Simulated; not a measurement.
Here is the system:

TaO2:
```
CELL_PARAMETERS angstrom
      1.51699     0.87583     4.68464
     -1.51699     0.87583     4.68464
      0.00000    -1.75167     4.68464
ATOMIC_POSITIONS crystal
  Ta 0.00000 0.00000 0.00000
  O  0.25394 0.25394 0.25394
  O  0.74606 0.74606 0.74606
```

This is the PBE+D3(BJ)-relaxed structure.

Task: All from DFT-PBE+D3(BJ) with PAW potentials, unless another level is named. Predict the electronic character.

Result: metallic (no gap).

Task: Next, the density of states at the Fermi level?

Result: 0.76 states/eV per atom (mean over ±0.08 eV).

Task: What about the formation energy from the elements (no fitted shifts)?

Result: -217 kJ/mol-atom.

Space group R-3m. A made-up cell: these elements were put on the sites of a structure type; neither database checked (COD, Materials Project) lists it. Whether it is the stable phase at ambient conditions was not checked. The cell was relaxed with PBE+D3(BJ) under the symmetry of its start; whether a distortion lowers the energy is not shown. The run is not spin-polarised. With an odd number of electrons in the cell and no spin polarisation, the count alone makes it a metal. The references are the lowest solids computed at this level, not always the standard phases (solids in place of the gases). Scalar-relativistic: spin–orbit coupling is off unless named, which matters more the heavier the elements.

Potentials: the earlier of the program's two PAW sets.
